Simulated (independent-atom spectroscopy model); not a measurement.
# X-ray reflectivity of MoS₂ / SiC

Model calculation of the specular X-ray reflectivity by Parratt recursion with Névot-Croce roughness and Henke factors; no beam divergence or background; θ is the grazing angle of incidence, not 2θ. Photon energy 8047.8 eV; layers from the top.

```csv
layer,density (g/cm³),thickness (nm),roughness of its top (nm)
MoS₂,4.74,2.07,0.16
SiC,3.21,substrate,0.64
```

| θ (°) | log₁₀ R |
| --- | --- |
| 0.1 | -0.01 |
| 0.15 | -0.02 |
| 0.2 | -0.03 |
| 0.25 | -0.07 |
| 0.3 | -0.89 |
| 0.35 | -1.29 |
| 0.4 | -1.57 |
| 0.45 | -1.79 |
| 0.5 | -1.97 |
| 0.55 | -2.13 |
| 0.6 | -2.26 |
| 0.65 | -2.39 |
| 0.7 | -2.51 |
| 0.75 | -2.62 |
| 0.8 | -2.72 |
| 0.85 | -2.82 |
| 0.9 | -2.92 |
| 0.95 | -3.01 |
| 1 | -3.10 |
| 1.05 | -3.19 |
| 1.1 | -3.28 |
| 1.15 | -3.37 |
| 1.2 | -3.46 |
| 1.25 | -3.54 |
| 1.3 | -3.63 |
| 1.35 | -3.71 |
| 1.4 | -3.79 |
| 1.45 | -3.87 |
| 1.5 | -3.95 |
| 1.55 | -4.03 |
| 1.6 | -4.10 |
| 1.65 | -4.17 |
| 1.7 | -4.24 |
| 1.75 | -4.31 |
| 1.8 | -4.37 |
| 1.85 | -4.43 |
| 1.9 | -4.49 |
| 1.95 | -4.54 |
| 2 | -4.59 |
| 2.05 | -4.64 |

The reflectivity stays below one half from 0.3° on. Away from its ends the grid shows no minima deeper than 0.02 in log₁₀ R, and log₁₀ R is -4.6 at 2.05°.
